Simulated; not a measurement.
Consider the following.

CdIn2S4:
```
CdIn2S4
1.0
    0.00000     5.42470     5.42470
    5.42470     0.00000     5.42470
    5.42470     5.42470     0.00000
Cd In S
2 4 8
Direct
  0.50000   0.50000   0.50000
  0.75000   0.75000   0.75000
  0.12500   0.12500   0.12500
  0.62500   0.12500   0.12500
  0.12500   0.12500   0.62500
  0.12500   0.62500   0.12500
  0.88427   0.88427   0.88427
  0.90282   0.36573   0.36573
  0.88427   0.88427   0.34718
  0.36573   0.90282   0.36573
  0.34718   0.88427   0.88427
  0.36573   0.36573   0.36573
  0.88427   0.34718   0.88427
  0.36573   0.36573   0.90282
```

This is the PBEsol-relaxed structure.

All from the unnamed program at the PBEsol level (PAW), unless another level is named. Give the smallest direct gap on the standard path.

1.31 eV.

Predict the electron effective mass.

0.11 mₑ (isotropic).

Give the HSE06 gap on the PBEsol cell.

2.33 eV.

Predict the hole effective mass with spin–orbit coupling.

0.40, 2.4, 2.9 mₑ (principal values).

What about the gap with spin–orbit coupling?

1.18 eV.

Space group Fd-3m (spinel). Symmetry was held in the PBEsol relaxation. Scalar-relativistic: spin–orbit coupling is off unless named, which matters more the heavier the elements.

Potentials: the later of the program's two PAW sets.
